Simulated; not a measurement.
Total density of states per atom from PBEsol (plane waves, PAW), in 0.25 eV bins, energy from the valence-band maximum:

(E (eV), states/eV/atom): (-7.85, 0.52); (-7.60, 0.60); (-7.35, 0.59); (-7.10, 0.37); (-6.85, 0.23); (-6.60, 0.15); (-6.35, 0.09); (-6.10, 0.03); (-5.85, 0.00); (-5.60, 0.03); (-5.35, 0.09); (-5.10, 0.17); (-4.85, 0.30); (-4.60, 0.42); (-4.35, 0.39); (-4.10, 0.27); (-3.85, 0.17); (-3.60, 0.16); (-3.35, 0.11); (-3.10, 0.15); (-2.85, 0.16); (-2.60, 0.24); (-2.35, 0.28); (-2.10, 0.29); (-1.85, 0.28); (-1.60, 0.17); (-1.35, 0.11); (-1.10, 0.08); (-0.85, 0.06); (-0.60, 0.04); (-0.35, 0.02); (-0.10, 0.00); (0.15, 0.00); (0.40, 0.00); (0.65, 0.00); (0.90, 0.00); (1.15, 0.00); (1.40, 0.00); (1.65, 0.00); (1.90, 0.00); (2.15, 0.00); (2.40, 0.18); (2.65, 0.37); (2.90, 0.50); (3.15, 0.64); (3.40, 0.45); (3.65, 0.34); (3.90, 0.45); (4.15, 0.47); (4.40, 0.33); (4.65, 0.30); (4.90, 0.47); (5.15, 0.52); (5.40, 0.52); (5.65, 0.36); (5.90, 0.41); (6.15, 0.29); (6.40, 0.47); (6.65, 0.47); (6.90, 0.57); (7.15, 0.30)

Which compound is it?
A) Ag, dhcp (α-La type)
B) Na, bcc (W type)
C) C, Fd-3m (C on 32e)
D) AlRu2C, P6_3/mmc (Al on 2d, Ru on 4f, C on 2a)

C, C, Fd-3m (C on 32e). Top 1 eV of the valence band: C 2p 97 %. Bottom 1 eV of the conduction band: C 2p 71 %, C 2s 11 %, outside the projected shells 18 %. Projections are on Löwdin-orthogonalised atomic valence shells; empty p or d shells of many metals are not among them.

The start of the workflow was typed in or built on a structure type. Its sites differ from those of the usual phase in this space group: another stacking or structure type. Symmetry was held in the PBEsol relaxation; its stability against distortions is not shown here.

Potentials: the earlier of the program's two PAW sets. The files were generated under PBE; for other functionals the program regenerates the frozen cores, and for LDA and PBEsol the local potential too.
